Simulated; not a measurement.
PbS (rock salt, Fm-3m) under volume change, DFT-PBE with PAW potentials, scaled uniformly.

```csv
V (Å³/atom),E − E(relaxed) (meV/atom),P (GPa),gap on the k-mesh (eV)
24.681,[?],[?],[?]
25.494,17.9,3.73,0.28
26.308,[?],[?],[?]
27.122,0.0,0.00,0.50
27.935,3.8,-1.47,0.59
28.749,14.5,-2.71,0.67
29.563,31.1,-3.77,0.74
```

Problem. Fill in the missing entries.

Solution. 
- 24.681, E − E(relaxed) (meV/atom): 42.7
- 24.681, P (GPa): 6.10
- 24.681, gap on the k-mesh (eV): 0.14
- 26.308, E − E(relaxed) (meV/atom): 4.2
- 26.308, P (GPa): 1.71
- 26.308, gap on the k-mesh (eV): 0.40

Problem. What does a third-order Birch–Murnaghan fit give for V₀, B₀ and B′?

Solution. V₀ = 27.12 Å³/atom, B₀ = 52.8 GPa, B′ = 4.3.

Problem. How does the gap respond to pressure near equilibrium?

Solution. dE_g/d ln V ≈ 3.3 eV, so dE_g/dP = −(dE_g/d ln V)/B₀ ≈ -62 meV/GPa (for the gap sampled on this mesh).

The PBE relaxation kept the symmetry of its start. Scalar-relativistic: spin–orbit coupling is off unless named, which matters more the heavier the elements.

Potentials: the earlier of the program's two PAW sets.
